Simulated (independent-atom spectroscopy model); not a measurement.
# Simulated characterisation of CsI₃

Density 4.493 g/cm³ (from a cell in the Crystallography Open Database); formula mass 514 g/mol; mass fractions Cs 25.9 %, I 74.1 %.

**Electron mean free paths.** Computed with TPP-2M (inelastic) and free-atom Dirac partial waves (elastic, transport); the effective attenuation length for overlayers is L = λ(1 − 0.738 ω) with albedo ω = λ/(λ + λ_tr). The TPP-2M gap parameter is set to 0, which shortens the paths if the solid is an insulator. Both formulas are extrapolated above 2 keV.

TPP-2M valence count per formula unit: 22; free-electron plasmon energy 12.6 eV.

```csv
energy (eV),inelastic λ (nm),elastic (nm),transport (nm),albedo,attenuation length (nm)
100,0.582,0.912,1.92,0.232,0.482
385,1.27,1.03,3.38,0.273,1.01
500,1.52,1.14,4.03,0.274,1.21
700,1.95,1.33,5.46,0.263,1.57
1000,2.55,1.58,7.91,0.244,2.09
1100,2.75,1.65,8.83,0.237,2.27
1200,2.94,1.73,9.77,0.231,2.44
2000,4.41,2.24,18.1,0.196,3.77
```

**Photoelectron survey.** Simulated survey. Each area is atoms × Dirac-Hartree-Slater cross section × dipole angular factor (unpolarised light) × TPP-2M mean free path, with flat transmission and tabulated elemental binding energies, so there are no chemical shifts. The TPP-2M gap parameter is set to 0, which shortens the paths if the solid is an insulator. Listed are full shells bound by more than 14 eV, with kinetic energy above 150 eV and area above 1 % of the strongest (a doublet is listed only if both partners pass the cuts on binding and kinetic energy, and then whole if its stronger partner passes 1 %); Auger lines and the 2s levels of N, O and F are left out, and shallow levels are bands in real solids.

Conditions: photon energy 1486.7 eV, 45° between source and analyser.

Peaks as binding energy (eV) (assignment, relative intensity): 48.9 (I 4d5/2, 18.0), 50.6 (I 4d3/2, 12.5), 77.5 (Cs 4d5/2, 7.5), 79.8 (Cs 4d3/2, 5.2), 123.0 (I 4p, 22.4), 161.3 (Cs 4p3/2, 5.6), 172.4 (Cs 4p1/2, 2.8), 186.0 (I 4s, 5.9), 232.3 (Cs 4s, 2.2), 619.3 (I 3d5/2, 100.0), 630.8 (I 3d3/2, 68.5), 726.6 (Cs 3d5/2, 36.6), 740.5 (Cs 3d3/2, 25.0), 875.0 (I 3p3/2, 40.6), 931.0 (I 3p1/2, 18.1), 1003.0 (Cs 3p3/2, 12.6), 1071.0 (Cs 3p1/2, 5.3), 1072.0 (I 3s, 9.7), 1211.0 (Cs 3s, 2.6).

**Electron-excited X-ray lines.** Simulated for a thin foil from relativistic binary-encounter-Bethe cross sections with tabulated yields, Coster-Kronig feeding and branching; no absorption or detector response. Only a fixed set of main lines is modelled (Kα, Kβ; from Sc Lℓ, Lη, Lα, Lβ1-4,6,15, Lγ1-3; from Gd Mα and Mβ, which are rough), and Siegbahn partners within 80 eV are merged at their weighted mean. Lines under 0.5 % are left out.

Conditions: 200 keV beam, spectrum up to 40 keV.

```
energy (keV)  assignment  relative intensity
       3.485        I Lℓ                 3.8
       3.780        I Lη                 1.3
       3.795       Cs Lℓ                 1.3
       3.936     I Lα1,2               100.0
       4.221       I Lβ1                45.0
       4.285    Cs Lα1,2                33.6
       4.292     I Lβ3,4                18.5
       4.371       I Lβ6                0.81
       4.508    I Lβ2,15                14.0
       4.620      Cs Lβ1                15.0
       4.690    Cs Lβ3,4                 6.0
       4.803       I Lγ1                 6.4
       4.935   Cs Lβ2,15                 5.1
       5.065     I Lγ2,3                 4.0
       5.281      Cs Lγ1                 2.3
       5.549    Cs Lγ2,3                 1.3
      28.317       I Kα2                 8.9
      28.612       I Kα1                16.5
      30.625      Cs Kα2                 2.6
      30.973      Cs Kα1                 4.8
      32.276     I Kβ1,3                 4.8
      33.047       I Kβ2                0.96
      34.964    Cs Kβ1,3                 1.4
```
